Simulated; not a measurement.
CeO2 (fluorite), relaxed and computed with several functionals (plane waves, PAW).

```csv
functional,a (Å),gap (eV),ΔH_f (eV/atom),B₀ by P(V) fit (GPa),electron conductivity mass (mₑ)
PBE,5.465,1.87,-3.41,173,3.4
r²SCAN,5.438,2.16,-3.68,190,3.3
PBEsol,5.399,1.96,-3.45,191,3.1
LDA,5.359,1.98,-3.57,205,3.0
```

The 4f shell of Ce is in the valence. In CeO2 it is formally empty (Ce⁴⁺), so the crystal is a non-magnetic insulator. All cells were relaxed under the symmetry of their starts (and spin orders); stability against distortions was not tested throughout. Named crystals with no word on spin ran without spin polarisation. No Hubbard U is applied. Spin–orbit coupling is left out wherever it is not named.

Potentials: the earlier of the program's two PAW sets. The files were generated under PBE; for other functionals the program regenerates the frozen cores, and for LDA and PBEsol the local potential too.

The program is a plane-wave DFT code.

Formation energies count from the lowest solids of the elements computed at the same level, not from gases.
